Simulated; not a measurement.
## RaSn₂ (MoSi2-type structure)

Computed with an electronic-structure code (plane waves, PAW, 600 eV cutoff): LDA, scalar-relativistic, no spin polarisation, Γ-centred 12×12×12 mesh, 0.05 eV Gaussian smearing. The datasets are the program's generated set soft_2.

```
CELL_PARAMETERS angstrom
-1.98214 1.98214 6.18194
1.98214 -1.98214 6.18194
1.98214 1.98214 -6.18194
ATOMIC_POSITIONS crystal
Ra 0.00000 0.00000 0.00000
Sn 0.29884 0.29884 0.00000
Sn 0.70116 0.70116 0.00000
```

The start was a prototype's sites filled with these elements, not a measured cell.

Which orbitals carry the states at the Fermi level, and how many states are there?

Within 0.1 eV of it: Sn 5p 84 % (shares among the projected shells). The density of states at the Fermi level is about 1.3 states/eV per cell, averaged over 0.3 eV.

Density of states (tetrahedra, averaged over 0.5 eV; states/eV per cell of 3 atoms; energy in eV from the Fermi level; projections on Löwdin-orthogonalised atomic orbitals, summed over sites):

```csv
E,total,Sn 5p,Sn 5s,Ra 7s,Ra 6p
-7.60,0.74,0.20,0.50,0.01,0.03
-7.10,0.77,0.19,0.54,0.01,0.02
-6.60,0.94,0.20,0.71,0.00,0.02
-6.10,1.11,0.17,0.91,0.00,0.01
-5.60,0.86,0.17,0.63,0.03,0.02
-5.10,0.81,0.18,0.52,0.07,0.03
-4.60,0.16,0.04,0.11,0.01,0.01
-4.10,0.01,0.00,0.00,0.00,0.00
-3.60,0.33,0.30,0.01,0.00,0.00
-3.10,1.08,0.90,0.06,0.07,0.02
-2.60,1.77,1.38,0.15,0.12,0.04
-2.10,1.61,1.22,0.15,0.11,0.04
-1.60,1.82,1.42,0.15,0.07,0.04
-1.10,2.45,1.97,0.12,0.11,0.06
-0.60,1.92,1.58,0.08,0.05,0.03
-0.10,1.42,1.08,0.08,0.07,0.01
0.40,1.61,0.88,0.13,0.20,0.02
0.90,2.41,1.00,0.14,0.21,0.01
1.40,1.99,1.00,0.10,0.15,0.01
1.90,2.40,1.20,0.17,0.13,0.01
2.40,1.80,0.77,0.14,0.08,0.01
```

For elements this heavy, spin–orbit coupling would shift levels and gaps; it isn't included here.

The LDA single point behind this (3 atoms in its input) needed 66 s of wall time on 4 threads (processor not recorded). The program was a development build.
